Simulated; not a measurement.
Relaxed-ion elastic tensor of TiSi (CsCl type, Pm-3m) in GPa (Voigt order), r²SCAN in a plane-wave PAW code; density 4.23 g/cm³, 14.90 Å³ per atom.

|  | 1 | 2 | 3 | 4 | 5 | 6 |
|---|---|---|---|---|---|---|
| 1 | -98.0 | 246 | 246 | 0.0 | 0.0 | 0.0 |
| 2 | 246 | -98.0 | 246 | 0.0 | 0.0 | 0.0 |
| 3 | 246 | 246 | -98.0 | 0.0 | 0.0 | 0.0 |
| 4 | 0.0 | 0.0 | 0.0 | -170 | 0.0 | 0.0 |
| 5 | 0.0 | 0.0 | 0.0 | 0.0 | -170 | 0.0 |
| 6 | 0.0 | 0.0 | 0.0 | 0.0 | 0.0 | -170 |

Problem. Is the crystal mechanically stable?

Solution. No: the smallest eigenvalue of C is -344 GPa.

A made-up cell: these elements were put on the sites of a structure type; neither database checked (COD, Materials Project) lists it. COD files the formula under space group No. 25. Whether it is the stable phase at ambient conditions was not checked. The r²SCAN relaxation kept the symmetry of its start. At this level the phase is mechanically unstable. The run is not spin-polarised. As this level gives no gap, shear constants depend on the k-mesh and smearing (Fermi–Dirac, 0.1 eV here).

Potentials: the earlier of the program's two PAW sets. The files were generated under PBE; for other functionals the program regenerates the frozen cores, and for LDA and PBEsol the local potential too.
